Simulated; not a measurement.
Hf$_{6}$O (P-31m), relaxed with PBE (plane waves, PAW): a = b = 5.5708 Å, c = 5.1309 Å, α = β = 90.00°, γ = 120.00°.

```
Item            Result
--------------  ------
ΔH_f (eV/atom)   -0.77
```

Problem. The same phase is relaxed and computed with PBEsol in the same code. What are the cell and these values now?

Solution. a = b = 5.4990 Å, c = 5.0643 Å, α = β = 90.00°, γ = 120.00°.

* **ΔH_f (eV/atom)**: -0.81

Typed or built starts, not in the databases checked: Hf6O, P-31m (Hf on 6k, O on 1a). All cells were relaxed under the symmetry of their starts (and spin orders); stability against distortions was not tested throughout. Named crystals with no word on spin ran without spin polarisation. Spin–orbit coupling is left out wherever it is not named.

Potentials: the earlier of the program's two PAW sets. The files were generated under PBE; for other functionals the program regenerates the frozen cores, and for LDA and PBEsol the local potential too.

The program is a plane-wave DFT code.

Formation energies count from the lowest solids of the elements computed at the same level, not from gases.
